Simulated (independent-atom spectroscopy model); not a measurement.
**Angle-resolved photoemission from 2.5 nm AlAs on Si**

Model calculation of the angle-resolved photoelectron peak ratio of a uniform film on a substrate, with effective attenuation lengths from TPP-2M inelastic mean free paths (nominal band gaps) corrected for elastic scattering by the single-scattering albedo, Dirac-Hartree-Slater cross sections, magic-angle geometry in the dipole approximation. Angles are from the surface normal. Film AlAs (3.63 g/cm³) on Si (2.33 g/cm³), photon energy 1486.7 eV, peaks As 3p3/2 (film) and Si 2s (substrate).

Attenuation lengths: 2.59 nm for the film peak in the film, 2.58 nm for the substrate peak in the film and 2.75 nm in the substrate.

The ratio is R = R∞·[1 − exp(−d/(L_f cos θ))]/exp(−d/(L_s cos θ)), with L_f and L_s the first two lengths and R∞ = 1.137 the ratio of the bulk signals, which holds the third.

```tsv
emission angle (°)	film/substrate ratio
0	1.85
10	1.90
20	2.04
30	2.34
40	2.88
45	3.33
50	3.99
55	5.01
```
